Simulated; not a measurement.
A starting guess for Cl:

```
CELL_PARAMETERS angstrom
      2.87872     0.00000     0.00000
      0.00000     2.87872     0.00000
      0.00000     0.00000     2.87872
ATOMIC_POSITIONS crystal
  Cl 0.00000 0.00000 0.00000
```

**Question.** What pressure does PBE in a plane-wave PAW code find here?

**Answer.** -0.6 GPa.

**Question.** Cell and atoms are relaxed under the start's symmetry. What changes?

**Answer.** The volume shrinks by 1.8 % and the energy changes by -1 meV/atom; space group Pm-3m. Structure at the end of this first relaxation, on a coarse k-mesh:
```
CELL_PARAMETERS angstrom
      2.86175     0.00000     0.00000
      0.00000     2.86175     0.00000
      0.00000     0.00000     2.86175
ATOMIC_POSITIONS crystal
  Cl 0.00000 0.00000 0.00000
```

A made-up cell: these elements were put on the sites of a structure type; neither database checked (COD, Materials Project) lists it. It is not the usual solid phase (space group No. 64). The cell was relaxed with PBE under the symmetry of its start; its stability against distortions is not shown here. The substance is a gas or liquid at ambient conditions.

Potentials: the later of the program's two PAW sets.
